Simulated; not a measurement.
A run. Input:

Input:
```yaml
crystal:
  lattice:
    - [2.6655275076, 0.0, 0.0]
    - [0.0, 2.6655275076, 0.0]
    - [0.0, 0.0, 5.4068819426]
  atoms:
    - { symbol: Ga, position: [0.0, 0.0, 0.5] }
    - { symbol: As, position: [0.0, 0.0, 0.0] }
kpoints:
  mp_grid: { grid: [15, 15, 8] }
  band_path:
    path:
      - [[0.0, 0.0, 0.0], [0.0, 0.5, 0.0], [0.5, 0.5, 0.0], [0.0, 0.0, 0.0], [0.0, 0.0, 0.5], [0.0, 0.5, 0.5], [0.5, 0.5, 0.5], [0.0, 0.0, 0.5]]  # Γ-X-M-Γ-Z-R-A-Z
      - [[0.0, 0.5, 0.0], [0.0, 0.5, 0.5]]  # X-R
      - [[0.5, 0.5, 0.0], [0.5, 0.5, 0.5]]  # M-A
    npoints: 12
basis: { xc_grid: 2 }
hamiltonian:
  xc: pbesol
  pseudopotentials: { paw: { folder: ./paw }, kind: paw }
scf:
  n_extra_bands: 8
  convergence: { dr2_threshold: 0.0000000001 }
  occupations: { method: gaussian, width: 0.05 }
checkpoint: { write: metal.run }
output:
  forces: true
  stress: true
  eigenvalues: true
  cutoff_correction: 700 eV
  dos:
    e_range: [-15.0, 12.0]
    de: 0.05
    nscf_kmesh: { grid: [23, 23, 12] }
    projected: { site_lists: { cell: [As, Ga] } }
```

Output (shortened):

```
Pseudopotential: Ga, paw, valence charge 13
Pseudopotential: As, paw, valence charge 15
Functional definition: PBEsol
Crystal: 2 atoms, lattice volume = 38.416 Å³
Basis set: ecut = 420 eV, 743 PW (Γ), exchange–correlation on 36×36×80 points (8 copies of the dense FFT grid, shifted against one another)
Bands: 22, of which v1, the nominal top of the filled ones, is band 14 counted from 1 (13 counted from 0)
Symmetry: 16 space group operations
Space group: P4/mmm (ITA 123), of the structure as read, at distance tolerance 3.4e-5 Å
k-points: 180 of 1800
SCF iter   1: F=—  HF=-8556.702318 eV  |F-HF|=—  |Δ(HF+E_count)|=         —  Δρ=4.32e-2  dr2=2.54e0  ethr=3.10e-3  ⟨swp⟩=5.4  Hψ=18465  notcnv=0  defer=11
preconditioner: auto → none
SCF iter   2: F=—  HF=-8556.547183 eV  |F-HF|=—  |Δ(HF+E_count)|=   1.55e-1  Δρ=3.25e-2  dr2=1.84e0  ethr=3.10e-3  ⟨swp⟩=2.0  Hψ=6111  notcnv=0  defer=458
SCF iter   3: F=—  HF=-8556.178861 eV  |F-HF|=—  |Δ(HF+E_count)|=   3.68e-1  Δρ=1.25e-2  dr2=2.12e-1  ethr=3.10e-3  ⟨swp⟩=2.7  Hψ=4885  notcnv=0  defer=458
SCF iter   4: F=—  HF=-8556.128434 eV  |F-HF|=—  |Δ(HF+E_count)|=   5.04e-2  Δρ=6.77e-3  dr2=7.27e-3  ethr=7.57e-4  ⟨swp⟩=3.1  Hψ=7919  notcnv=0  defer=471
SCF iter   5: F=—  HF=-8556.124874 eV  |F-HF|=—  |Δ(HF+E_count)|=   3.56e-3  Δρ=1.04e-3  dr2=2.25e-4  ethr=2.60e-5  ⟨swp⟩=2.0  Hψ=6314  notcnv=0  defer=470
SCF iter   6: F=—  HF=-8556.124872 eV  |F-HF|=—  |Δ(HF+E_count)|=   1.50e-6  Δρ=3.67e-4  dr2=2.48e-5  ethr=8.03e-7  ⟨swp⟩=2.0  Hψ=5892  notcnv=0  defer=470
SCF iter   7: F=—  HF=-8556.124878 eV  |F-HF|=—  |Δ(HF+E_count)|=   5.35e-6  Δρ=5.66e-5  dr2=1.07e-6  ethr=8.85e-8  ⟨swp⟩=2.6  Hψ=5403  notcnv=0  defer=470
SCF iter   8: F=—  HF=-8556.124877 eV  |F-HF|=—  |Δ(HF+E_count)|=   6.19e-7  Δρ=1.45e-5  dr2=4.94e-8  ethr=3.83e-9  ⟨swp⟩=2.0  Hψ=6016  notcnv=0  defer=470
SCF iter  10: F=-8556.124877 eV  HF=-8556.124877 eV  |F-HF|=0.00e0  |Δ(HF+E_count)|=  2.58e-10  Δρ=1.18e-7  dr2=3.13e-12  ethr=1.00e-12  ⟨swp⟩=9.8  Hψ=20381  notcnv=0
SCF 1 converged in 10 iterations: F = -8556.124877 eV  dr2 = 3.13e-12
NSCF: frozen V_eff on 111 k-points
NSCF: frozen V_eff on 546 k-points
SCF converged after 10 iterations
Free energy (F): -8556.124877 eV
Harris-Foulkes:  -8556.124877 eV  (|F-HF|=0.00e0)
Internal energy: -8556.123836 eV  (E = F + TS)
E sigma→0 (E₀):  -8556.124356 eV
Entropy (-TS):   -0.001041 eV (-0.521 meV/atom)
Estimated correction to a cutoff of 700 eV: -0.002028 eV
Fermi energy:    10.281819 eV
--- Per-component energies (eV) ---
  E_band       = -264.184984
  E_kinetic    = 208.657654
  E_local      = -3124.065735  (includes V_loc(G=0)·N_el)
  E_nonlocal   = -487.112072
  E_hartree    = 1890.023144
  E_xc         = -133.458653
  E_vxc        = -130.459927  (∫ρ·V_xc dr)
  E_paw        = -3918.169729  (= ΣΔE_a)
  E_vpaw       = -511.250947  (= ΣTr[D̂ρ^β])
  E_aug_tail   = -0.000233  (compensation charges beyond the density's cutoff)
  E_ewald      = -2993.827622
  E_core_change = 1.829409  (= ΣΔE_core)
  E_smearing   = -0.001041  (= −TS)
  E_closure    = 0.000000  (closes the sum)
  Σ components = -8556.124877   (vs F -8556.124877, Δ=0.00e0)
  [band-id]    e_kinetic+e_local+e_nonlocal+2·e_hartree+e_vxc+e_vpaw+e_augmentation_tail = -264.184972   (vs E_band -264.184984, Δ=1.28e-5)
--- Forces (eV/Å), atoms counted from 1 ---
  atom   1  Ga     0.00000000     0.00000000     0.00000000
  atom   2  As     0.00000000     0.00000000     0.00000000
  max |Σ_I F_I| component: 0.0 eV/Å
--- Stress (GPa, compression-positive) ---
       -0.000345       0.000000       0.000000
        0.000000      -0.000345       0.000000
        0.000000       0.000000       0.004571
  P = ⅓ Tr σ = 0.0013 GPa (0.013 kbar)
--- Band table (eV; the first three rows and the last of 180) ---
  k-point 0: bands = ["-25.8078", "-25.6879", "-25.6804", "-25.6453", "-25.6453", "-4.8479", "-4.7858", "-4.3580", "-4.3580", "-4.2693", "-3.8518", "2.0740", "4.3382", "15.5264", "15.5264", "16.6970", "19.8469", "20.3353", "21.6532", "21.6532", "22.3810", "24.7728"]
  k-point 1: bands = ["-25.8078", "-25.6879", "-25.6804", "-25.6453", "-25.6453", "-4.8479", "-4.7700", "-4.3581", "-4.3581", "-4.2693", "-3.8394", "1.6609", "4.9574", "15.5480", "15.5480", "15.5961", "19.8728", "21.0685", "21.4973", "21.4973", "22.8952", "24.4895"]
  k-point 2: bands = ["-25.8078", "-25.6879", "-25.6803", "-25.6453", "-25.6453", "-4.8479", "-4.7320", "-4.3583", "-4.3583", "-4.2693", "-3.8057", "1.0022", "6.2420", "13.6600", "15.6019", "15.6019", "19.9392", "21.1623", "21.1623", "21.5873", "23.9824", "24.6734"]
  k-point 179: bands = ["-25.7562", "-25.6761", "-25.6760", "-25.6450", "-25.6203", "-4.6962", "-4.5454", "-4.5445", "-4.3858", "-4.1289", "3.1197", "6.9733", "7.0757", "8.4599", "10.7271", "10.8850", "13.9449", "15.8135", "16.3396", "17.6969", "20.9443", "20.9824"]
```

Cost: about 18 core-seconds (a rough figure) on shared cores.

The workflow started from a Materials Project entry (that database holds measured and hypothetical structures alike); the Crystallography Open Database copy checked does not list it. It is not the phase usual at ambient conditions (space group No. 216). Symmetry was held in the PBEsol relaxation; its stability against distortions is not shown here. Spin–orbit coupling is left out wherever it is not named.

Potentials: the earlier of the program's two PAW sets. The files were generated under PBE; for other functionals the program regenerates the frozen cores, and for LDA and PBEsol the local potential too.

The program is a plane-wave DFT code.
